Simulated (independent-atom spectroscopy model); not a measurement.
## X-ray reflectivity of Hf / Pd / Ni / InP

Simulated: specular X-ray reflectivity by Parratt recursion with Névot-Croce roughness and Henke factors; no beam divergence or background; θ is the grazing angle of incidence, not 2θ. Photon energy 6930.3 eV; layers from the top.

| layer | density (g/cm³) | thickness (nm) | roughness of its top (nm) |
| --- | --- | --- | --- |
| Hf | 12.46 | 13.8 | 0.23 |
| Pd | 11.46 | 10.9 | 0.73 |
| Ni | 8.84 | 29.7 | 0.63 |
| InP | 4.81 | substrate | 0.86 |

```csv
θ (°),log₁₀ R
0.07,-0.01
0.09,-0.02
0.11,-0.02
0.13,-0.02
0.15,-0.03
0.17,-0.03
0.19,-0.03
0.21,-0.04
0.23,-0.04
0.25,-0.05
0.27,-0.05
0.29,-0.06
0.31,-0.06
0.33,-0.07
0.35,-0.08
0.37,-0.09
0.39,-0.10
0.41,-0.11
0.43,-0.13
0.45,-0.15
0.47,-0.18
0.49,-0.23
0.51,-0.32
0.53,-0.48
0.55,-0.71
0.57,-0.96
0.59,-0.88
0.61,-0.96
0.63,-1.09
0.65,-1.14
0.67,-1.40
0.69,-1.54
0.71,-1.38
0.73,-1.45
0.75,-1.65
0.77,-1.66
0.79,-1.69
0.81,-1.98
0.83,-2.09
0.85,-1.84
0.87,-1.81
0.89,-1.95
0.91,-1.99
0.93,-1.93
0.95,-2.02
0.97,-2.32
0.99,-2.47
1.01,-2.28
1.03,-2.26
1.05,-2.40
1.07,-2.42
1.09,-2.31
1.11,-2.33
1.13,-2.55
1.15,-2.77
1.17,-2.65
1.19,-2.56
1.21,-2.63
1.23,-2.71
1.25,-2.61
```

The reflectivity stays below one half from 0.51° on. Away from its ends the grid shows 8 minima deeper than 0.02 in log₁₀ R, and log₁₀ R is -2.6 at 1.25°.
